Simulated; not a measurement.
BN built on the rocksalt prototype, relaxed with r2SCAN, was run in a PAW code under altered settings. All numbers are computed, without spin polarisation but where a row says otherwise.

```
CELL_PARAMETERS angstrom
0.00000 1.74583 1.74583
1.74583 0.00000 1.74583
1.74583 1.74583 0.00000
ATOMIC_POSITIONS crystal
B 0.00000 0.00000 0.00000
N 0.50000 0.50000 0.50000
```

The base run's other keys:
```yaml
kpoints:
  mp_grid: { grid: [8, 8, 8] }
hamiltonian:
  xc: pbe
scf:
  occupations: { method: fixed }
  n_extra_bands: 4
```

It takes 6 iterations with 181 plane waves at 420 eV and 29 k points, and leaves a mean stress of +3.88 GPa. The gap over this mesh is 1.337 eV. It ran on 4 threads of Arm Neoverse V1, with other jobs on the host.

Outcomes, with energy and stress as changes against the base:

| setting | outcome | ΔF (meV/atom) | Δ mean stress (GPa) | gap on the mesh (eV) | iterations | wall time |
| --- | --- | --- | --- | --- | --- | --- |
| scf.n_extra_bands: 24 | converged | 0.0 | 0.00 | 1.337 | 6 | 0.27 s |
| scf.n_bands: 12 | refused | – | – | – | – | 0.01 s |
| scf.mixing.preconditioner: resta | converged | 0.0 | 0.00 | 1.337 | 6 | 0.21 s |
| scf.occupations: methfessel_paxton 0.001 | converged | 0.0 | 0.00 | 1.337 | 5 | 0.22 s |
| basis.ecutwfc: 750 | converged | -3.9 | -0.06 | 1.338 | 6 | 0.28 s |
| scf.occupations: cold 0.2 | converged | 0.0 | 0.00 | 1.337 | 5 | 0.76 s |
| scf.occupations: methfessel_paxton 0.05 | converged | 0.0 | 0.00 | 1.337 | 5 | 0.21 s |
| basis.ecutwfc: 350 | converged, warned | +36 | -0.82 | 1.333 | 6 | 0.21 s |
| basis.ecutwfc: 160 | converged, warned | +4198 | +72.90 | 0.469 | 6 | 0.17 s |
| scf.mixing.beta: 5.0 | refused | – | – | – | – | 0.01 s |
| kpoints.mp_grid.grid: [1, 1, 8] | converged, warned | +6600 | +158.84 | 4.393 | 7 | 0.17 s |
| basis.ecutwfc: 300 | converged, warned | +149 | -2.73 | 1.321 | 6 | 0.19 s |
| hamiltonian.xc: pbesol | converged | – | -6.95 | 1.367 | 6 | 0.23 s |
| hamiltonian.xc: scan | refused | – | – | – | – | 0.01 s |

A dash marks a value that wasn't obtained or can't be compared. Stress is positive in compression. The base took 0.23 s.

- scf.n_bands: 12. It is rejected at once. Error: YAML parse error: line 16 column 3: unknown field `n_bands`, expected one of max_iter, algorithm, n_extra_bands, self_checks, convergence, lower_state_search, omitted_lower_state_checks, lower_solution_reach, mixing, occupations, eigensolver, initial_density, exx
- basis.ecutwfc: 350. 169 plane waves in place of 181. The free energy moves by +36 meV an atom, the mean stress by -0.82 GPa and the gap on the mesh by -0.004 eV (to 1.333). The basis is too small: these are errors of the cutoff. Warned: cutoff below recommended.
- basis.ecutwfc: 160. 59 plane waves in place of 181. The free energy moves by +4198 meV an atom, the mean stress by +72.90 GPa and the gap on the mesh by -0.867 eV (to 0.469). The basis is too small: these are errors of the cutoff. Warned: cutoff below recommended, metallic iterate.
- scf.mixing.beta: 5.0. The program doesn't start. Error: invalid value for `scf.mixing.beta`: must be finite and in (0, 1]; got 5
- kpoints.mp_grid.grid: [1, 1, 8]. The free energy moves by +6600 meV an atom, the mean stress by +158.84 GPa and the gap on the mesh by +3.057 eV (to 4.393). The mesh breaks the crystal's symmetry, so the stress, and any force that symmetry no longer fixes, lose it too. The gap changes mostly because other points are sampled; a mesh that misses a band edge overestimates it. The mesh is too coarse. Warned: symmetry narrowed by mesh.
- basis.ecutwfc: 300. 137 plane waves in place of 181. The free energy moves by +149 meV an atom, the mean stress by -2.73 GPa and the gap on the mesh by -0.015 eV (to 1.321). The basis is too small: these are errors of the cutoff. Warned: cutoff below recommended.
- hamiltonian.xc: pbesol. The mean stress moves by -6.95 GPa and the gap on the mesh by +0.031 eV (to 1.367). It's another functional on the same cell, so totals aren't comparable.
- hamiltonian.xc: scan. The input is refused before any iteration. Error: YAML parse error: line 12 column 7: hamiltonian.xc: unknown variant `scan`, expected one of […]

Within 1 meV an atom, 0.1 GPa and 0.005 eV of the base stay: scf.n_extra_bands: 24; scf.mixing.preconditioner: resta; scf.occupations: methfessel_paxton 0.001; scf.occupations: cold 0.2; scf.occupations: methfessel_paxton 0.05.
